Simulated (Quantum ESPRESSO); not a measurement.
# TePb (changed cell): field gradients at the nuclei

```xyz
2
Lattice="0.0000 3.2872 3.2382 3.2872 0.0000 3.2382 3.2872 3.2872 0.0000" Properties=species:S:1:pos:R:3 pbc="T T T"
Te     0.0000     0.0000     0.0000
Pb     3.2872     3.2872     3.2382
```
The cell was made here from a computed Materials Project entry: strained by -1 % along the cube axis and by +0.5 % across it, atoms relaxed (PBE without dispersion, pw.x of a modified build of Quantum ESPRESSO, symmetry kept). The parent is TePb in Fm-3m. Stability against distortions was not tested.

Computed: field gradients by a PBE PAW density (pw.x of Quantum ESPRESSO, JTH datasets) with the all-electron reconstruction of Petrilli and co-workers, 20 Ha, k-mesh 6×6×6 through Γ.

```csv
site,site symmetry,Vzz (10²¹ V/m²),η_Q,∣C_Q∣ (MHz)
Te (atom 1),4/mmm,-0.51,0.00,–
Pb (atom 2),4/mmm,-4.70,0.00,–
```

Convention: |Vzz| is the largest principal value, η_Q = (Vxx − Vyy)/Vzz, |C_Q| = |eQVzz/h|. Cores are frozen. Te, Pb had no test against all-electron runs. Spin–orbit coupling is left out, a limit on Te, Pb.
